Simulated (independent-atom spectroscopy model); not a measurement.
X-ray reflectivity of Ga₂O₃ / MoS₂ / Hf / GaN

Calculated: specular X-ray reflectivity by Parratt recursion with Névot-Croce roughness and Henke factors; no beam divergence or background; θ is the grazing angle of incidence, not 2θ. Photon energy 8047.8 eV; layers from the top.

```csv
layer,density (g/cm³),thickness (nm),roughness of its top (nm)
Ga₂O₃,5.74,45.6,0.72
MoS₂,4.76,5.21,0.82
Hf,11.53,4.16,0.65
GaN,6.15,substrate,0.12
```

```
θ (°)  log₁₀ R
 0.07     0.00
 0.09    -0.01
 0.11    -0.01
 0.13    -0.01
 0.15    -0.01
 0.17    -0.01
 0.19    -0.01
 0.21    -0.02
 0.23    -0.02
 0.25    -0.02
 0.27    -0.03
 0.29    -0.03
 0.31    -0.05
 0.33    -0.21
 0.35    -0.47
 0.37    -0.70
 0.39    -0.90
 0.41    -1.18
 0.43    -0.80
 0.45    -2.00
 0.47    -1.15
 0.49    -1.02
 0.51    -1.91
 0.53    -1.49
 0.55    -1.19
 0.57    -1.65
 0.59    -2.14
 0.61    -1.46
 0.63    -1.56
 0.65    -2.42
 0.67    -2.01
 0.69    -1.70
 0.71    -2.03
 0.73    -3.04
 0.75    -2.15
 0.77    -2.03
 0.79    -2.58
 0.81    -3.23
 0.83    -2.38
 0.85    -2.40
 0.87    -3.21
 0.89    -3.27
 0.91    -2.64
 0.93    -2.79
 0.95    -3.95
 0.97    -3.39
 0.99    -2.94
 1.01    -3.19
 1.03    -4.59
 1.05    -3.58
```

The reflectivity stays below one half from 0.35° on. Away from its ends the grid shows 10 minima deeper than 0.02 in log₁₀ R, and log₁₀ R is -3.6 at 1.05°.
